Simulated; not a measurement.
Input and command of a calculation (plane waves; scalar-relativistic PAW potentials unless the input names others):

```yaml
crystal:
  lattice:
    - [3.2112931008, 0.0, 0.0]
    - [0.0, 3.2112931008, 0.0]
    - [0.0, 0.0, 24.1286676956]
  atoms:
    - { symbol: Si, position: [0.5, 0.5, 0.3108335734] }
    - { symbol: Si, position: [0.0, 0.0, 0.3657081945] }
    - { symbol: W, position: [0.5, 0.5, 0.419135442] }
    - { symbol: Si, position: [0.0, 0.0, 0.4725626894] }
    - { symbol: Si, position: [0.5, 0.5, 0.5274373106] }
    - { symbol: W, position: [0.0, 0.0, 0.580864558] }
    - { symbol: Si, position: [0.5, 0.5, 0.6342918055] }
    - { symbol: Si, position: [0.0, 0.0, 0.6891664266] }
basis:
  ecutwfc: "500 eV"
kpoints:
  mp_grid: { grid: [11, 11, 1] }
hamiltonian:
  xc: r2scan
scf:
  occupations: { method: gaussian, width: 0.1 }
  mixing: { algorithm: broyden, beta: 0.7, ndim: 8 }
output:
  forces: true
  eigenvalues: true
  stress: true
efield:
  axis: 3
  dipole_correction: true
  ramp_width: 0.04
```

```bash
dft run input.yaml --threads 1 --pin off --max-ram 2560MiB --backend cpu --events-out ev --progress --plain --runs-dir out
```

Abridged log:
```
Basis set: ecut = 500 eV, 6291 PW (Γ), exchange–correlation on 96×96×720 points (64 copies of the dense FFT grid, shifted against one another)
Bands: 34, of which v1, the nominal top of the filled ones, is band 26 counted from 1 (25 counted from 0)
Symmetry: 8 space group operations
k-points: 21 of 121
SCF iter   1: F=—  HF=-24627.108386 eV  |F-HF|=—  |Δ(HF+E_count)|=         —  Δρ=5.29e-3  dr2=2.57e-1  dr2_τ=1.69e-1  ethr=1.77e-3  p=0.000 e·Å  D=2.85e-14 V/Å  ΔV_dip= 0.00 eV  dr2_dipole=3.51e-10  V_vac-E_F(+/−)=5.21/5.21 eV  ⟨swp⟩=11.2  Hψ=4728  notcnv=0
efield: sawtooth ramp at fractional position 0.9800 (placed from the atoms, in the widest stretch of the axis that holds none; the zero of the levels goes with the place), width 0.0400; the density the first Hamiltonian is built on has a dipole p = 0.000 e·Å; the dipole correction subtracts the counter field D = 2.85e-14 V/Å, which shifts the + side's vacuum level by  0.00 eV against the − side's; the planar-averaged density in the ramp window peaks in size at 6.9e-5 e/Å³
SCF iter   2: F=—  HF=-24627.218551 eV  |F-HF|=—  |Δ(HF+E_count)|=   1.10e-1  Δρ=1.91e-3  dr2=4.36e-2  dr2_τ=2.32e-3  ethr=4.94e-4  p=0.000 e·Å  D=2.17e-6 V/Å  ΔV_dip= 0.00 eV  dr2_dipole=2.80e-10  V_vac-E_F(+/−)=5.25/5.25 eV  ⟨swp⟩=3.0  Hψ=1353  notcnv=0  defer=51  κ⁻¹=1.0e0(r=1)
SCF iter   3: F=—  HF=-24627.218745 eV  |F-HF|=—  |Δ(HF+E_count)|=   1.94e-4  Δρ=8.58e-4  dr2=6.94e-3  dr2_τ=2.74e-4  ethr=8.38e-5  p=0.000 e·Å  D=2.56e-6 V/Å  ΔV_dip= 0.00 eV  dr2_dipole=1.01e-10  V_vac-E_F(+/−)=5.29/5.29 eV  ⟨swp⟩=2.5  Hψ=1043  notcnv=0  defer=51  κ⁻¹=9.0e-2(r=2)
SCF iter   4: F=—  HF=-24627.218627 eV  |F-HF|=—  |Δ(HF+E_count)|=   1.18e-4  Δρ=3.36e-4  dr2=2.14e-3  dr2_τ=1.58e-5  ethr=1.34e-5  p=0.000 e·Å  D=5.84e-7 V/Å  ΔV_dip= 0.00 eV  dr2_dipole=4.13e-12  V_vac-E_F(+/−)=5.29/5.29 eV  ⟨swp⟩=2.3  Hψ=1010  notcnv=0  defer=51  κ⁻¹=6.7e-3(r=3)
SCF iter   5: F=—  HF=-24627.218590 eV  |F-HF|=—  |Δ(HF+E_count)|=   3.70e-5  Δρ=1.54e-4  dr2=7.73e-5  dr2_τ=2.66e-6  ethr=4.11e-6  p= 0.000 e·Å  D=-3.69e-7 V/Å  ΔV_dip=0.00 eV  dr2_dipole=2.02e-12  V_vac-E_F(+/−)=5.30/5.30 eV  ⟨swp⟩=2.7  Hψ=980  notcnv=0  defer=51  κ⁻¹=7.5e-4(r=4)
SCF iter   6: F=—  HF=-24627.218676 eV  |F-HF|=—  |Δ(HF+E_count)|=   8.61e-5  Δρ=5.40e-5  dr2=6.09e-6  dr2_τ=1.36e-7  ethr=1.49e-7  p= 0.000 e·Å  D=-1.81e-7 V/Å  ΔV_dip=0.00 eV  dr2_dipole=2.66e-12  V_vac-E_F(+/−)=5.30/5.30 eV  ⟨swp⟩=2.5  Hψ=1193  notcnv=0  defer=51  κ⁻¹=7.3e-5(r=5)
SCF iter   7: F=—  HF=-24627.218687 eV  |F-HF|=—  |Δ(HF+E_count)|=   1.13e-5  Δρ=1.74e-5  dr2=3.54e-7  dr2_τ=1.34e-8  ethr=1.17e-8  p= 0.000 e·Å  D=-1.10e-7 V/Å  ΔV_dip=0.00 eV  dr2_dipole=6.83e-14  V_vac-E_F(+/−)=5.30/5.30 eV  ⟨swp⟩=2.5  Hψ=1198  notcnv=0  defer=51  κ⁻¹=2.4e-6(r=6)
SCF iter   8: F=-24627.218690 eV  HF=-24627.218690 eV  |F-HF|=2.23e-7  |Δ(HF+E_count)|=   2.24e-6  Δρ=5.62e-6  dr2=6.02e-8  dr2_τ=1.15e-9  ethr=1.92e-10  p= 0.000 e·Å  D=-1.62e-8 V/Å  ΔV_dip=0.00 eV  dr2_dipole=9.01e-16  V_vac-E_F(+/−)=5.30/5.30 eV  ⟨swp⟩=18.4  Hψ=4624  notcnv=0
SCF 1 converged in 8 iterations: F = -24627.218690 eV  dr2 = 6.02e-8
SCF converged after 8 iterations
Stability not checked: this state was not tested for a lower state beside it, because the mixer in use, unlike msr1, does not test its closes by its own steps (another_mixer; see scf.mixing.algorithm and scf.lower_state_search)
Free energy (F): -24627.218690 eV
Harris-Foulkes:  -24627.218690 eV  (|F-HF|=2.23e-7)
Internal energy: -24627.197954 eV  (E = F + TS)
E sigma→0 (E₀):  -24627.208322 eV
Entropy (-TS):   -0.020736 eV (-2.592 meV/atom)
Fermi energy:    3.573409 eV
Dipole field:    D = 0.000000 V/Å  (p = 0.000000 e·Å, saw-weighted, corrected)
Work function:   Φ+ = 5.3007 eV   Φ− = 5.3007 eV
Levels:          The Fermi level and band energies are counted from a zero that moves with the ramp; work functions are not
--- Forces (eV/Å), atoms counted from 1 ---
  atom   1  Si     0.00000000     0.00000000     0.08759939
  atom   2  Si     0.00000000     0.00000000    -0.49291478
  atom   3  W      0.00000000     0.00000000     0.02752552
  atom   4  Si     0.00000000     0.00000000     0.11090986
  atom   5  Si     0.00000000     0.00000000    -0.11090902
  atom   6  W      0.00000000     0.00000000    -0.02752656
  atom   7  Si     0.00000000     0.00000000     0.49291477
  atom   8  Si     0.00000000     0.00000000    -0.08759890
--- Stress (GPa, compression-positive) ---
       -1.631818       0.000000       0.000000
        0.000000      -1.631818       0.000000
        0.000000       0.000000       1.378052
  P = ⅓ Tr σ = -0.6285 GPa (-6.285 kbar)
```

Apart from outputs and empty bands, the input differs from a reference run on usual settings in scf.mixing.algorithm: not typed → "broyden"; scf.mixing.beta: not typed → 0.7; scf.mixing.ndim: not typed → 8; basis.ecutwfc: 500 → "500 eV". The reference, at the same geometry (not necessarily relaxed), gave pressure -0.63 GPa (averaged over a cell that holds vacuum), largest force 0.493 eV/Å, no gap on the mesh. This run converged in 8 SCF iterations (reference: 8) with an energy at zero smearing within 0.01 meV/atom of the reference's, pressure -0.63 GPa (averaged over a cell that holds vacuum), largest force 0.493 eV/Å, no gap on the mesh.

It took 31 s on 1 thread of Arm Neoverse V2 (shared host), peak memory 0.83 GiB.